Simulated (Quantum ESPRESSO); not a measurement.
Band energies of GaBi

```xyz
2
Lattice="0.0000 3.1692 3.1692 3.1692 0.0000 3.1692 3.1692 3.1692 0.0000" Properties=species:S:1:pos:R:3 pbc="T T T"
Ga     4.7537     4.7537     4.7537
Bi     0.0000     0.0000     0.0000
```

norm-conserving PBE (stringent potentials; Quantum ESPRESSO, 114 Ry, scalar-relativistic); path ΓXWKΓLUWLK,UX; energies in eV from the Fermi level.

| k (1/Å) | point | band 18 | band 19 | band 20 | band 21 | band 22 | band 23 | band 24 | band 25 |
|---|---|---|---|---|---|---|---|---|---|
| 0.00 | Γ | -14.87 | -12.11 | -1.59 | 0.24 | 0.24 | 0.24 | 2.91 | 2.91 |
| 0.44 |  | -14.87 | -11.58 | -4.12 | -1.17 | -1.17 | 1.50 | 2.31 | 5.09 |
| 0.99 | X | -14.87 | -10.45 | -6.48 | -2.24 | -2.24 | 1.10 | 1.22 | 8.33 |
| 1.49 | W | -14.87 | -10.43 | -6.36 | -2.96 | -2.72 | 3.61 | 3.75 | 4.51 |
| 1.60 |  | -14.87 | -10.45 | -6.35 | -3.05 | -2.50 | 2.76 | 3.81 | 5.04 |
| 1.84 | K | -14.87 | -10.49 | -6.34 | -3.19 | -1.88 | 1.41 | 3.76 | 6.16 |
| 2.15 |  | -14.87 | -10.91 | -5.72 | -2.94 | -1.06 | 1.70 | 4.76 | 4.80 |
| 2.68 |  | -14.87 | -11.98 | -2.60 | -0.34 | 0.13 | 0.73 | 2.98 | 3.06 |
| 2.89 | Γ | -14.87 | -12.11 | -1.59 | 0.24 | 0.24 | 0.24 | 2.91 | 2.91 |
| 3.21 |  | -14.87 | -11.82 | -3.49 | -0.23 | -0.23 | 0.43 | 3.52 | 3.52 |
| 3.64 |  | -14.87 | -11.00 | -6.00 | -0.86 | -0.86 | -0.11 | 3.93 | 3.93 |
| 3.75 | L | -14.87 | -10.93 | -6.14 | -0.89 | -0.89 | -0.14 | 3.93 | 3.93 |
| 4.15 |  | -14.87 | -10.65 | -6.18 | -3.03 | -1.54 | 1.58 | 4.33 | 5.55 |
| 4.35 | U | -14.87 | -10.49 | -6.34 | -3.19 | -1.88 | 1.41 | 3.76 | 6.16 |
| 4.70 | W | -14.87 | -10.43 | -6.36 | -2.96 | -2.72 | 3.61 | 3.75 | 4.51 |
| 5.14 |  | -14.87 | -10.80 | -6.13 | -2.40 | -1.30 | 1.48 | 3.55 | 4.79 |
| 5.41 | L | -14.87 | -10.93 | -6.14 | -0.89 | -0.89 | -0.14 | 3.93 | 3.93 |
| 5.58 |  | -14.87 | -10.87 | -6.13 | -1.88 | -1.06 | 0.87 | 3.71 | 4.28 |
| 6.01 | K | -14.87 | -10.49 | -6.34 | -3.19 | -1.88 | 1.41 | 3.76 | 6.16 |
| 6.01 | U | -14.87 | -10.49 | -6.34 | -3.19 | -1.88 | 1.41 | 3.76 | 6.16 |
| 6.36 | X | -14.87 | -10.45 | -6.48 | -2.24 | -2.24 | 1.10 | 1.22 | 8.33 |

A metal at this level: along this path bands 21, 22, 23 cross the Fermi level.

Spin-orbit coupling is left out; for elements this heavy it splits bands near the Fermi level.

Geometry relaxed with PBEsol.

The structure is a Materials Project entry; no match was found in the copy of COD used, and its stability was not checked.
